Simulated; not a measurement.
Input file for the unnamed code:

Unnamed-code input:
```yaml
crystal:
  lattice:
    - [3.8995934724, 0.0, 0.0]
    - [0.0, 3.8995934724, 0.0]
    - [0.0, 0.0, 3.8995934724]
  atoms:
    - { symbol: La, position: [0.5, 0.5, 0.5] }
    - { symbol: Hg, position: [0.0, 0.0, 0.0] }
kpoints:
  mp_grid: { grid: [11, 11, 11] }
  band_path:
    path:
      - [[0.0, 0.0, 0.0], [0.0, 0.5, 0.0], [0.5, 0.5, 0.0], [0.0, 0.0, 0.0], [0.5, 0.5, 0.5], [0.0, 0.5, 0.0]]  # Γ-X-M-Γ-R-X
      - [[0.5, 0.5, 0.5], [0.5, 0.5, 0.0]]  # R-M
    npoints: 18
hamiltonian:
  xc: r2scan
  pseudopotentials: { kind: paw }
scf:
  n_extra_bands: 8
  convergence: { dr2_threshold: 0.0000000001 }
  occupations: { method: gaussian, width: 0.1 }
checkpoint: { write: metal.run }
output:
  forces: true
  stress: true
  eigenvalues: true
  cutoff_correction: 700 eV
  dos:
    e_range: [-15.0, 12.0]
    de: 0.05
    nscf_kmesh: { grid: [16, 16, 16] }
    projected: { site_lists: { cell: [Hg, La] } }
```

Output (shortened):

```
La: projections on atomic orbitals take those of the free atom [Kr 4d10] 4f0 5s2 5p6 5d1 6s2, of charge +0.00 (hamiltonian.pseudopotentials.projection_atoms) …
Pseudopotentials: kind: paw
Pseudopotential: La, paw, valence charge 11
Pseudopotential: Hg, paw, valence charge 20
Functional definition: r2SCAN
Crystal: 2 atoms, lattice volume = 59.300 Å³
Basis set: ecut = 500 eV, 1503 PW (Γ), exchange–correlation on 120×120×120 points (64 copies of the dense FFT grid, shifted against one another)
Bands: 24, of which v1, the nominal top of the filled ones, is band 16 counted from 1 (15 counted from 0)
Symmetry: 48 space group operations
Space group: Pm-3m (ITA 221), of the structure as read, at distance tolerance 3.9e-5 Å
k-points: 56 of 1331
PAW frozen core: La, regenerated for the run's functional
PAW frozen core: Hg, regenerated for the run's functional
Initial wavefunctions: pseudopotential atomic-orbital guess
Eigensolver: davidson
Functional: x = r2scan, c = r2scan; τ floored in thin density (d = 2e-4 eV/Å³)
SCF iter   1: F=—  HF=-20093.614376 eV  |F-HF|=—  |Δ(HF+E_count)|=         —  Δρ=9.32e-3  dr2=1.23e-1  dr2_τ=5.68e-3  ethr=1.77e-3  ⟨swp⟩=4.9  Hψ=5090  notcnv=0
all-band conjugate gradients solve this SCF's bands
preconditioner: auto → Kerker (q_TF=auto, 2.449 Å⁻¹)
SCF iter   2: F=—  HF=-20093.657458 eV  |F-HF|=—  |Δ(HF+E_count)|=   4.31e-2  Δρ=5.50e-3  dr2=5.11e-2  dr2_τ=7.65e-4  ethr=3.98e-4  ⟨swp⟩=2.3  Hψ=2327  notcnv=0  defer=105
SCF iter   3: F=—  HF=-20093.648399 eV  |F-HF|=—  |Δ(HF+E_count)|=   9.06e-3  Δρ=1.45e-3  dr2=2.01e-3  dr2_τ=2.01e-4  ethr=1.65e-4  ⟨swp⟩=2.3  Hψ=2033  notcnv=0  defer=105
SCF iter   4: F=—  HF=-20093.648763 eV  |F-HF|=—  |Δ(HF+E_count)|=   3.64e-4  Δρ=5.36e-4  dr2=3.60e-4  dr2_τ=5.15e-6  ethr=6.49e-6  ⟨swp⟩=2.2  Hψ=2717  notcnv=0  defer=93
SCF iter   5: F=—  HF=-20093.648808 eV  |F-HF|=—  |Δ(HF+E_count)|=   4.56e-5  Δρ=1.54e-4  dr2=1.73e-5  dr2_τ=9.94e-7  ethr=1.16e-6  ⟨swp⟩=2.8  Hψ=1898  notcnv=0  defer=93
SCF iter   6: F=—  HF=-20093.648820 eV  |F-HF|=—  |Δ(HF+E_count)|=   1.21e-5  Δρ=3.66e-5  dr2=1.01e-6  dr2_τ=2.50e-7  ethr=5.59e-8  ⟨swp⟩=2.0  Hψ=1834  notcnv=0  defer=93
SCF iter   7: F=—  HF=-20093.648832 eV  |F-HF|=—  |Δ(HF+E_count)|=   1.19e-5  Δρ=1.48e-5  dr2=1.24e-7  dr2_τ=2.81e-9  ethr=3.27e-9  ⟨swp⟩=2.0  Hψ=1731  notcnv=0  defer=93
SCF iter   8: F=—  HF=-20093.648832 eV  |F-HF|=—  |Δ(HF+E_count)|=   2.11e-7  Δρ=3.79e-6  dr2=6.93e-9  dr2_τ=4.49e-10  ethr=4.00e-10  ⟨swp⟩=2.0  Hψ=1907  notcnv=0  defer=93
SCF iter  10: F=-20093.648832 eV  HF=-20093.648832 eV  |F-HF|=3.27e-11  |Δ(HF+E_count)|=  4.29e-10  Δρ=3.19e-7  dr2=5.13e-11  dr2_τ=3.21e-12  ethr=1.00e-12  ⟨swp⟩=8.9  Hψ=6333  notcnv=0
SCF 1 converged in 10 iterations: F = -20093.648832 eV  dr2 = 5.13e-11
NSCF: frozen V_eff on 110 k-points
NSCF: frozen V_eff on 165 k-points
SCF converged after 10 iterations
Free energy (F): -20093.648832 eV
Harris-Foulkes:  -20093.648832 eV  (|F-HF|=3.27e-11)
Internal energy: -20093.632193 eV  (E = F + TS)
E sigma→0 (E₀):  -20093.640513 eV
Entropy (-TS):   -0.016640 eV (-8.320 meV/atom)
Estimated correction to a cutoff of 700 eV: -0.003793 eV
Fermi energy:    13.296168 eV
--- Per-component energies (eV) ---
  E_band       = -482.475252
  E_kinetic    = 795.336220
  E_local      = -3350.918057  (includes V_loc(G=0)·N_el)
  E_nonlocal   = 165.149486
  E_hartree    = 1426.274013
  E_xc         = -341.029617
  E_vxc        = -451.718539  (∫ρ·V_xc dr)
  E_paw        = -15407.632597  (= ΣΔE_a)
  E_vpaw       = -521.589871  (= ΣTr[D̂ρ^β])
  E_aug_tail   = 0.000375  (compensation charges beyond the density's cutoff)
  E_vtau       = 28.716889  (kinetic-family band-sum trace: ∫τ·v_τ [+ j·A + Jᵃ·Aᵃ] dr)
  E_ewald      = -3380.731600
  E_core_change = -0.080415  (= ΣΔE_core)
  E_smearing   = -0.016640  (= −TS)
  E_closure    = 0.000000  (closes the sum)
  Σ components = -20093.648832   (vs F -20093.648832, Δ=0.00e0)
  [band-id]    e_kinetic+e_local+e_nonlocal+2·e_hartree+e_vxc+e_vpaw+e_augmentation_tail+e_vtau = -482.475471   (vs E_band -482.475252, Δ=-2.19e-4)
--- Forces (eV/Å), atoms counted from 1 ---
  atom   1  La     0.00000000     0.00000000     0.00000000
  atom   2  Hg     0.00000000     0.00000000     0.00000000
  max |Σ_I F_I| component: 0.0 eV/Å
--- Stress (GPa, compression-positive) ---
       -0.000273       0.000000       0.000000
        0.000000      -0.000273       0.000000
        0.000000       0.000000      -0.000273
  P = ⅓ Tr σ = -0.0003 GPa (-0.003 kbar)
  The stress holds the Pulay correction. Without it, at fixed plane waves, as pw.x and ABINIT print it: P = -0.0449 GPa
  The stress includes an estimate of the error left by incomplete SCF convergence (largest component 0.0002 GPa).
--- Band table (eV; the first three rows and the last of 56) ---
  k-point 0: bands = ["-104.5355", "-52.3221", "-52.3221", "-52.3221", "-21.2044", "-4.2347", "-4.2347", "-4.2347", "5.3258", "5.3258", "5.7461", "5.7461", "5.7461", "5.9751", "13.2910", "13.2910", "14.8374", "14.8374", "14.8374", "14.9725", "14.9725", "14.9725", "15.1980", "17.4783"]
  k-point 1: bands = ["-104.5355", "-52.3222", "-52.3221", "-52.3221", "-21.2008", "-4.2872", "-4.2315", "-4.2315", "5.3341", "5.3637", "5.7441", "5.7441", "5.7488", "6.1003", "13.2855", "13.3154", "14.7638", "14.8223", "14.8223", "14.9658", "14.9807", "14.9807", "15.1999", "16.8992"]
  k-point 2: bands = ["-104.5355", "-52.3225", "-52.3221", "-52.3221", "-21.1912", "-4.4245", "-4.2231", "-4.2231", "5.3565", "5.4634", "5.7390", "5.7390", "5.7562", "6.4614", "13.1821", "13.2705", "14.6300", "14.7586", "14.7586", "14.9477", "15.0054", "15.0054", "15.2053", "16.1542"]
  k-point 55: bands = ["-104.5355", "-52.3232", "-52.3232", "-52.3232", "-21.0784", "-4.6514", "-4.6514", "-4.6510", "5.6525", "5.6750", "5.6750", "6.0655", "6.0655", "9.8050", "11.1242", "11.1242", "11.6979", "15.0005", "15.0005", "15.0056", "15.2227", "15.2293", "15.2293", "15.6633"]
  band table: 24 of 24 bands, residual norms ≤ 1.0e-3 eV
```

Cost: about 11 core-seconds (a rough figure) on shared cores.

The first step of the workflow began from a Materials Project structure, measured or hypothetical; the Crystallography Open Database files this formula in space group No. 221, but the cells were not matched. Its standing as an ambient phase is unchecked. Symmetry was held in the r²SCAN relaxation; its stability against distortions is not shown here. Scalar-relativistic: spin–orbit coupling is off unless named, which matters more the heavier the elements.

Potentials: the later of the program's two PAW sets.

The unnamed code is a plane-wave DFT program.
